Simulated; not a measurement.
Property card for Nb₂O₅

Nb₂O₅:
```
CELL_PARAMETERS angstrom
      6.39587     2.44680     0.00000
     -6.39587     2.44680     0.00000
     -1.40465     0.00000     5.40051
ATOMIC_POSITIONS crystal
  Nb 0.10201 0.38260 0.24941
  Nb 0.89799 0.61740 0.75059
  Nb 0.38260 0.10201 0.25059
  Nb 0.61740 0.89799 0.74941
  O  0.13553 0.72456 0.12802
  O  0.86447 0.27544 0.87198
  O  0.72456 0.13553 0.37198
  O  0.27544 0.86447 0.62802
  O  0.89413 0.89413 0.75000
  O  0.10587 0.10587 0.25000
  O  0.55506 0.33535 0.97323
  O  0.44494 0.66465 0.02677
  O  0.33535 0.55506 0.52677
  O  0.66465 0.44494 0.47323
```

Space group C2/c (No. 15); conventional cell a = 12.792 Å, b = 4.894 Å, c = 5.580 Å, α = γ = 90.00°, β = 104.58°.

Method: DFT-r²SCAN with PAW potentials. The cell and atoms are relaxed at this level. Other levels are named where they apply.

Cell and energy:

* **Volume per atom**: 12.07 Å³
* **Density**: 5.22 g/cm³
* **Formation energy from the elements (no fitted shifts)**: -2.86 eV/atom

Electronic structure:

- Band gap = 3.06 eV (indirect)
- Valence-band maximum = off the standard path, at k = (-0.115, 0.115, 0.062) in fractions of the reciprocal vectors
- Conduction-band minimum = off the standard path, at k = (0.385, -0.385, -0.359) in fractions of the reciprocal vectors
- Smallest direct gap on the standard path = 3.22 eV
- Electron effective mass = 0.61, 2.4, 3.0 mₑ (principal values)
- Electron effective mass with spin–orbit coupling = 0.61, 2.4, 3.0 mₑ (principal values)
- Hole effective mass = 1.9, 3.9, 4.4 mₑ (principal values)
- Hole effective mass with spin–orbit coupling = 1.9, 3.9, 4.4 mₑ (principal values)
- HSE06 gap on the r²SCAN cell = 4.07 eV
- Gap with spin–orbit coupling = 3.06 eV

Mechanics:

- Bulk modulus (Birch–Murnaghan fit) = 111 GPa
- Pressure derivative B′ = 3.4

Charges:

- Bader charges = Nb +2.88, O -1.24 to -1.08 e

The first step of the workflow began from a Materials Project structure, measured or hypothetical; the Crystallography Open Database files this formula in space group No. 15, but the cells were not matched. Whether it is the stable phase at ambient conditions was not checked. Symmetry was held in the r²SCAN relaxation; its stability against distortions is not shown here. The run is not spin-polarised. The references are the lowest solids computed at this level, not always the standard phases (solids in place of the gases). Spin–orbit coupling is left out wherever it is not named.

Potentials: the earlier of the program's two PAW sets. The files were generated under PBE; for other functionals the program regenerates the frozen cores, and for LDA and PBEsol the local potential too.
